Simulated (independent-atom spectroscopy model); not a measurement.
## Li₈TiS₆: electron backscattering and penetration

Material: Li₈TiS₆, density 1.812 g/cm³ (from a DFT-relaxed cell). Monte Carlo simulation with 6000 electron tracks, free-atom Dirac elastic cross sections and the Joy-Luo stopping power; no straggling, secondaries or channelling.

Beam tilt 60° from the normal.

```
beam (keV)  backscatter coefficient  mean exit energy / beam energy  depth holding 99 % of tracks (nm)  median deposition depth (nm)  radius holding 90 % of exits (nm)
         5                     0.39                            0.71                                410                           110                                300
        20                     0.38                            0.72                               4300                          1200                               3100
        50                     0.38                            0.72                              21000                          5900                              15000
```

Run: 1.6 s of CPU time on 1 thread of Intel(R) Xeon(R) Processor @ 2.60GHz (shared host), peak memory 0.87 GiB.
